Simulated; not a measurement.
An unnamed-code run. Input:

Unnamed-code input:
```yaml
crystal:
  lattice:
    - [2.1629322528, -13.1385510018, 0.0]
    - [2.1629322528, 13.1385510018, 0.0]
    - [0.0, 0.0, 4.3405017137]
  atoms:
    - { symbol: Y, position: [0.1714612974, 0.8285387026, 0.75] }
    - { symbol: Y, position: [0.8285387026, 0.1714612974, 0.25] }
    - { symbol: Te, position: [0.9247909498, 0.0752090502, 0.75] }
    - { symbol: Te, position: [0.0752090502, 0.9247909498, 0.25] }
    - { symbol: Te, position: [0.5750946041, 0.4249053959, 0.75] }
    - { symbol: Te, position: [0.4249053959, 0.5750946041, 0.25] }
    - { symbol: Te, position: [0.2934672464, 0.7065327536, 0.75] }
    - { symbol: Te, position: [0.7065327536, 0.2934672464, 0.25] }
kpoints:
  mp_grid: { grid: [10, 10, 10] }
  band_path:
    path:
      - [[0.0, 0.0, 0.0], [-0.5, 0.5, 0.0], [-0.256775337, 0.743224663, 0.0]]  # Γ-Y-C_0
      - [[0.256775337, 0.256775337, 0.0], [0.0, 0.0, 0.0], [0.0, 0.0, 0.5], [0.256775337, 0.256775337, 0.5]]  # Σ_0-Γ-Z-A_0
      - [[-0.256775337, 0.743224663, 0.5], [-0.5, 0.5, 0.5], [-0.5, 0.5, 0.0]]  # E_0-T-Y
      - [[0.0, 0.0, 0.0], [0.0, 0.5, 0.0], [0.0, 0.5, 0.5], [0.0, 0.0, 0.5], [-0.5, 0.5, 0.5]]  # Γ-S-R-Z-T
    npoints: 10
hamiltonian:
  xc: r2scan
  pseudopotentials: { paw: { folder: ./paw }, kind: paw }
scf:
  n_extra_bands: 16
  convergence: { dr2_threshold: 0.0000000001 }
  occupations: { method: gaussian, width: 0.05 }
checkpoint: { write: metal.run }
output:
  forces: true
  stress: true
  eigenvalues: true
  cutoff_correction: 700 eV
  dos:
    e_range: [-15.0, 12.0]
    de: 0.05
    nscf_kmesh: { grid: [15, 15, 14] }
    projected: { site_lists: { cell: [Te, Y] } }
```

Output (shortened):

```
basis.fft_grid_basis auto: the FFT boxes are laid along the combinations [[1, 1, 0], [0, 1, 0], [0, 0, 1]] of the cell's own vectors, 4.326, 13.315 and 4.341 Å …
Pseudopotentials: kind: paw
Pseudopotential: Y, paw, valence charge 11
Pseudopotential: Te, paw, valence charge 16
Functional definition: r2SCAN
Crystal: 8 atoms, lattice volume = 246.695 Å³
Basis set: ecut = 500 eV, 6243 PW (Γ), FFT grids on a1+a2, a2, a3, exchange–correlation on 128×400×128 points (64 copies of the dense FFT grid, shifted against one another)
Bands: 75, of which v1, the nominal top of the filled ones, is band 59 counted from 1 (58 counted from 0)
Symmetry: 8 space group operations
Space group: Cmcm (ITA 63), of the structure as read, at distance tolerance 6.3e-5 Å
k-points: 186 of 1000
PAW frozen core: Y, regenerated for the run's functional
PAW frozen core: Te, regenerated for the run's functional
Initial density: superposition of atomic densities (chi_scale 0.1, normalization cell, long waves 30 % of neutral atoms (reshape's long-wave potential 1.30 eV rms, cloud 3.28 Å wide))
Initial wavefunctions: pseudopotential atomic-orbital guess
Eigensolver: davidson
Functional: x = r2scan, c = r2scan; τ floored in thin density (d = 2e-4 eV/Å³)
SCF iter   1: F=—  HF=-49705.055302 eV  |F-HF|=—  |Δ(HF+E_count)|=         —  Δρ=5.61e-2  dr2=1.18e2  dr2_τ=5.85e-1  ethr=3.10e-3  ⟨swp⟩=7.0  Hψ=56656  notcnv=0  defer=101
all-band conjugate gradients solve this SCF's bands
preconditioner: auto → Kerker (q_TF=auto, 2.413 Å⁻¹)
SCF iter   2: F=—  HF=-49699.724304 eV  |F-HF|=—  |Δ(HF+E_count)|=    5.33e0  Δρ=2.24e-2  dr2=2.70e1  dr2_τ=3.89e-1  ethr=3.10e-3  ⟨swp⟩=3.4  Hψ=22395  notcnv=0  defer=1503
SCF iter   3: F=—  HF=-49698.669414 eV  |F-HF|=—  |Δ(HF+E_count)|=    1.05e0  Δρ=1.23e-2  dr2=1.09e1  dr2_τ=9.35e-2  ethr=3.10e-3  ⟨swp⟩=3.1  Hψ=18082  notcnv=0  defer=1594
SCF iter   4: F=—  HF=-49697.633595 eV  |F-HF|=—  |Δ(HF+E_count)|=    1.04e0  Δρ=7.26e-3  dr2=1.88e0  dr2_τ=7.22e-3  ethr=3.10e-3  ⟨swp⟩=3.5  Hψ=21378  notcnv=0  defer=1506
SCF iter   5: F=—  HF=-49697.477101 eV  |F-HF|=—  |Δ(HF+E_count)|=   1.56e-1  Δρ=4.01e-3  dr2=2.82e-1  dr2_τ=2.01e-3  ethr=1.60e-3  ⟨swp⟩=3.1  Hψ=17583  notcnv=0  defer=1601
SCF iter   6: F=—  HF=-49697.457113 eV  |F-HF|=—  |Δ(HF+E_count)|=   2.00e-2  Δρ=1.46e-3  dr2=5.77e-2  dr2_τ=6.56e-4  ethr=2.39e-4  ⟨swp⟩=3.0  Hψ=16481  notcnv=0  defer=1599
SCF iter   7: F=—  HF=-49697.452150 eV  |F-HF|=—  |Δ(HF+E_count)|=   4.96e-3  Δρ=6.16e-4  dr2=6.36e-3  dr2_τ=4.07e-5  ethr=4.89e-5  ⟨swp⟩=2.1  Hψ=15257  notcnv=0  defer=1599
SCF iter   8: F=—  HF=-49697.451634 eV  |F-HF|=—  |Δ(HF+E_count)|=   5.16e-4  Δρ=2.20e-4  dr2=6.14e-4  dr2_τ=8.34e-6  ethr=5.39e-6  ⟨swp⟩=2.0  Hψ=14884  notcnv=0  defer=1599
SCF iter  16: F=-49697.451561 eV  HF=-49697.451561 eV  |F-HF|=1.46e-11  |Δ(HF+E_count)|=  1.46e-11  Δρ=7.27e-8  dr2=3.11e-11  dr2_τ=3.87e-13  ethr=1.00e-12  ⟨swp⟩=15.4  Hψ=81937  notcnv=0
SCF 1 converged in 16 iterations: F = -49697.451561 eV  dr2 = 3.11e-11
NSCF: frozen V_eff on 114 k-points
NSCF: frozen V_eff on 512 k-points
SCF converged after 16 iterations
Free energy (F): -49697.451561 eV
Harris-Foulkes:  -49697.451561 eV  (|F-HF|=1.46e-11)
Internal energy: -49697.449389 eV  (E = F + TS)
E sigma→0 (E₀):  -49697.450475 eV
Entropy (-TS):   -0.002172 eV (-0.272 meV/atom)
Estimated correction to a cutoff of 700 eV: -0.006362 eV
Fermi energy:    9.722352 eV
--- Per-component energies (eV) ---
  E_band       = -1787.269713
  E_kinetic    = 1661.401891
  E_local      = -10743.759456  (includes V_loc(G=0)·N_el)
  E_nonlocal   = 446.279031
  E_hartree    = 5208.541831
  E_xc         = -1029.298203
  E_vxc        = -1113.914769  (∫ρ·V_xc dr)
  E_paw        = -33837.528602  (= ΣΔE_a)
  E_vpaw       = -2517.950490  (= ΣTr[D̂ρ^β])
  E_aug_tail   = 0.000137  (compensation charges beyond the density's cutoff)
  E_vtau       = 63.590035  (kinetic-family band-sum trace: ∫τ·v_τ [+ j·A + Jᵃ·Aᵃ] dr)
  E_ewald      = -11404.487354
  E_core_change = 1.401336  (= ΣΔE_core)
  E_smearing   = -0.002172  (= −TS)
  E_closure    = 0.000000  (closes the sum)
  Σ components = -49697.451561   (vs F -49697.451561, Δ=0.00e0)
  [band-id]    e_kinetic+e_local+e_nonlocal+2·e_hartree+e_vxc+e_vpaw+e_augmentation_tail+e_vtau = -1787.269961   (vs E_band -1787.269713, Δ=-2.47e-4)
--- Forces (eV/Å), atoms counted from 1 ---
  atom   1  Y      0.00000000     0.00006589     0.00000000
  atom   2  Y      0.00000000    -0.00006589     0.00000000
  atom   3  Te     0.00000000    -0.00003548     0.00000000
  atom   4  Te     0.00000000     0.00003548     0.00000000
  atom   5  Te     0.00000000    -0.00007240     0.00000000
  atom   6  Te     0.00000000     0.00007240     0.00000000
  atom   7  Te     0.00000000     0.00039123     0.00000000
  atom   8  Te     0.00000000    -0.00039123     0.00000000
  max |Σ_I F_I| component: 0.00e0 eV/Å
--- Stress (GPa, compression-positive) ---
       -0.001473       0.000000       0.000000
        0.000000       0.000124       0.000000
        0.000000       0.000000       0.000131
  P = ⅓ Tr σ = -0.0004 GPa (-0.004 kbar)
  The stress holds the Pulay correction. Without it, at fixed plane waves, as pw.x and ABINIT print it: P = -0.0193 GPa
  The stress includes an estimate of the error left by incomplete SCF convergence (largest component 0.0000 GPa).
--- Band table (eV; the first three rows and the last of 186) ---
  k-point 0: bands = ["-34.8978", "-34.8976", "-28.4073", "-28.4073", "-28.3570", "-28.3570", "-28.2962", "-28.2962", "-28.2436", "-28.2436", "-28.1630", "-28.1626", "-28.1614", "-28.1609", "-28.1342", "-28.1339", "-28.1327", "-28.1324", "-28.1203", "-28.1199", "-28.0601", "-28.0601", "-27.0472", "-27.0427", "-27.0320", "-27.0296", "-27.0198", "-27.0195", "-27.0190", "-27.0170", "-27.0145", "-27.0140", "-14.2287", "-14.2121", "-14.1704", "-14.1694", "-14.1678", "-14.1669", "-4.1397", "-3.9700", "-1.9037", "-0.7930", "0.9724", "0.9740", "4.8580", "5.2700", "5.3067", "5.4115", "5.4502", "5.9113", "6.8365", "7.6404", "7.6732", "8.8809", "8.9628", "9.0992", "9.3286", "9.3531", "11.4735", "11.6974", "11.9183", "11.9994", "12.0334", "12.0569", "12.0678", "12.1361", "12.2635", "12.5649", "13.0747", "13.1439", "13.2004", "13.2305", "13.2914", "13.6315", "14.5241"]
  k-point 1: bands = ["-34.8977", "-34.8975", "-28.4034", "-28.4034", "-28.3554", "-28.3554", "-28.2976", "-28.2976", "-28.2477", "-28.2477", "-28.1624", "-28.1619", "-28.1607", "-28.1603", "-28.1349", "-28.1346", "-28.1333", "-28.1331", "-28.1187", "-28.1183", "-28.0615", "-28.0615", "-27.0472", "-27.0429", "-27.0319", "-27.0296", "-27.0197", "-27.0193", "-27.0188", "-27.0170", "-27.0146", "-27.0141", "-14.2276", "-14.2118", "-14.1756", "-14.1733", "-14.1685", "-14.1661", "-4.0644", "-3.8958", "-1.8513", "-0.7772", "0.6981", "0.7219", "4.9257", "5.3980", "5.5027", "5.5417", "5.5971", "5.8682", "6.9009", "7.4236", "7.6594", "8.6156", "8.8323", "9.1648", "9.2402", "9.2989", "11.4612", "11.6022", "11.6641", "11.6863", "11.7827", "12.0486", "12.0725", "12.1721", "12.2989", "12.5350", "12.9034", "13.1543", "13.2707", "13.3785", "13.7540", "13.8282", "14.6078"]
  k-point 2: bands = ["-34.8972", "-34.8970", "-28.3921", "-28.3920", "-28.3508", "-28.3508", "-28.3016", "-28.3016", "-28.2596", "-28.2596", "-28.1605", "-28.1601", "-28.1587", "-28.1583", "-28.1369", "-28.1367", "-28.1353", "-28.1350", "-28.1143", "-28.1140", "-28.0657", "-28.0656", "-27.0471", "-27.0435", "-27.0314", "-27.0295", "-27.0194", "-27.0190", "-27.0184", "-27.0172", "-27.0150", "-27.0144", "-14.2247", "-14.2114", "-14.1891", "-14.1873", "-14.1662", "-14.1642", "-3.8397", "-3.6742", "-1.7013", "-0.7464", "0.0383", "0.1007", "5.1294", "5.6699", "5.6973", "5.8142", "6.0295", "6.0575", "7.0100", "7.1870", "7.6281", "7.9943", "8.5209", "8.7590", "9.1541", "9.3870", "10.7186", "10.8240", "11.0339", "11.1864", "11.6396", "12.0050", "12.0942", "12.2407", "12.5038", "12.7626", "12.8351", "13.5681", "13.7753", "13.8400", "14.2531", "14.4384", "14.8425"]
  k-point 185: bands = ["-34.8960", "-34.8960", "-28.3269", "-28.3269", "-28.3261", "-28.3261", "-28.3260", "-28.3260", "-28.3250", "-28.3250", "-28.1514", "-28.1514", "-28.1496", "-28.1496", "-28.1461", "-28.1461", "-28.1441", "-28.1441", "-28.0898", "-28.0898", "-28.0893", "-28.0893", "-27.0460", "-27.0460", "-27.0297", "-27.0297", "-27.0181", "-27.0181", "-27.0171", "-27.0171", "-27.0161", "-27.0161", "-14.2276", "-14.2276", "-14.2098", "-14.2098", "-14.1597", "-14.1597", "-2.3204", "-2.3204", "-2.1930", "-2.1930", "-0.9676", "-0.9676", "5.4128", "5.4128", "6.9029", "6.9029", "7.4061", "7.4061", "7.4242", "7.4242", "7.4449", "7.4449", "7.9798", "7.9798", "8.2460", "8.2460", "8.5316", "8.5316", "9.1965", "9.1965", "12.4842", "12.4842", "12.6667", "12.6667", "12.9940", "12.9940", "13.5010", "13.5010", "14.5849", "14.5849", "15.0343", "15.0343", "16.5568"]
  band table: 75 of 75 bands, residual norms ≤ 1.0e-3 eV
```

Cost: about 30 core-minutes (a rough figure) on shared cores.

The first step of the workflow began from a Materials Project structure, measured or hypothetical; the Crystallography Open Database copy checked does not list it. Its standing as an ambient phase is unchecked. Symmetry was held in the r²SCAN relaxation; whether a distortion lowers the energy is not shown. No spin polarisation was allowed. A crystal of weakly bound layers computed without a dispersion correction: the cell and the soft elastic constants depend strongly on that. Spin–orbit coupling is left out wherever it is not named.

Potentials: the earlier of the program's two PAW sets. The files were generated under PBE; for other functionals the program regenerates the frozen cores, and for LDA and PBEsol the local potential too.

The unnamed code is a plane-wave DFT program.
